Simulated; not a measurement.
Monolayer RhI₃ (honeycomb of octahedra, P-31m in the vacuum cell, 8 atoms) under equal strain ε along x and y, atoms relaxed, r²SCAN+D4 (plane waves, PAW). Strained cells keep size and symmetry, so buckling is not allowed; words on stability below refer to the unstrained layer.

```tsv
ε (%)	tension xx (N/m)	gap on the k-mesh (eV)
-4	-2.24	1.34
-2	-1.02	1.47
0	0.00	1.53
2	?	?
4	1.59	1.48
```

Task: Fit the shown tensions and predict the withheld one.

Result: A parabola gives σ = 0.01 + 47.8ε + (-207)ε² N/m, whose slope estimates C11 + C12. At ε = 0.02 that is 0.88 N/m. The run itself gave 0.86 N/m.

Task: Do the same for the gap, with a straight line.

Result: E_g = 1.46 + (1.51)ε eV gives 1.49 eV. The run gave 1.53 eV. The gap rises from compression to zero strain and is lower again at 4 %, so a straight line is a poor model here and its slope is no deformation potential.

The layer was cut from a bulk entry of the Materials Project (measured or hypothetical); whether that bulk phase is the ambient one, and whether the layer has been isolated, was not checked. The r²SCAN+D4 relaxation kept the symmetry of its start; whether a distortion lowers the energy is not shown. The run is not spin-polarised. Scalar-relativistic: spin–orbit coupling is off unless named, which matters more the heavier the elements.

Potentials: the later of the program's two PAW sets.
